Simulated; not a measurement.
SrTiO₃:
Space group I4/mcm (No. 140); a = b = 5.5187 Å, c = 7.8283 Å, α = β = γ = 90.00°

```
atom  site  symmetry       x       y       z
----  ----  --------  ------  ------  ------
Sr      4b      -42m  0.0000  0.5000  0.2500
Ti      4c     4/m..  0.0000  0.0000  0.0000
O       8h      m.2m  0.2332  0.2668  0.0000
O       4a       422  0.0000  0.0000  0.2500
```
(The calculation used a cell of 10 atoms; values per cell refer to that cell.)

Relaxed at zero pressure with r²SCAN in a plane-wave PAW code.

Problem. The volume is lowered by 9 % and shape and atoms relax at that volume. What pressure results, and how do the axes share the change?

Solution. 21.4 GPa; a -3.4 %, b -3.4 %, c -2.6 %; the energy rises by 66 meV/atom.

Problem. The gap sampled on the k-mesh is 2.32 eV before. And after?

Solution. 2.63 eV.

Problem. Give the new structure.

Solution. 
Space group I4/mcm (No. 140); a = 5.3338 Å, b = 5.3338 Å, c = 7.6262 Å, α = 90.00°, β = 90.00°, γ = 90.00°

```csv
atom,site,symmetry,x,y,z
Sr,4b,-42m,0.0000,0.5000,0.2500
Ti,4c,4/m..,0.0000,0.0000,0.0000
O,8h,m.2m,0.2204,0.2796,0.0000
O,4a,422,0.0000,0.0000,0.2500
```

The phase is kept; no other phase was compared at this pressure.

The workflow started from a Materials Project entry (that database holds measured and hypothetical structures alike); the Crystallography Open Database files this formula in space group No. 140, but the cells were not matched. It is not the phase usual at ambient conditions (space group No. 221). Symmetry was held in the r²SCAN relaxation. At this level the phase is dynamically unstable (imaginary phonons). The run is not spin-polarised. Spin–orbit coupling is left out wherever it is not named.

Potentials: the earlier of the program's two PAW sets. The files were generated under PBE; for other functionals the program regenerates the frozen cores, and for LDA and PBEsol the local potential too.
